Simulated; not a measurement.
**Two states of NiCl2**

```
Ni Cl
1.0
     5.76680    0.00000    0.00000
     0.00000    5.76680    0.00000
     0.00000    0.00000    3.79081
Ni Cl
2 4
Direct
  0.00000 0.00000 0.00000
  0.50000 0.50000 0.50000
  0.30400 0.30400 0.00000
  0.69600 0.69600 0.00000
  0.80400 0.19600 0.50000
  0.19600 0.80400 0.50000
```

Method: LDA, with U_eff = 2.71 eV on Ni d (all-electron-ortho-atomic projectors); PAW, plane waves to 420 eV, 4×4×6 Γ-centred mesh, fermi-dirac occupations (width 0.0104 eV), atoms fixed.

State A: Ni1 up, Ni2 down (collinear spin). State B: Ni1 up, Ni2 up (collinear spin).

Which state is lower, and how do they differ?

State A is lower by 31.4 meV an atom at zero smearing.

```tsv
state	free energy (meV/atom)	largest moment in a small sphere (μB)	net moment (μB/cell)	gap on mesh (eV)	pressure (GPa)	largest force (eV/Å)
A	0.0	1.48	0.00	1.10	-10.1	0.25
B	31.4	1.57	4.00	0.61	-9.4	0.24
```

Origin: a known structure type with other elements, at an estimated volume, so it need not be a known compound. Caveats: atoms or cell far from equilibrium; gaps of Fe, Co and Ni magnets come out low on these datasets.

Cost: of two timed runs behind this (inputs of 6 atoms), the shorter needed 57 s of wall time and the longer 85 s, on one thread (processor not recorded). The program was a development build.
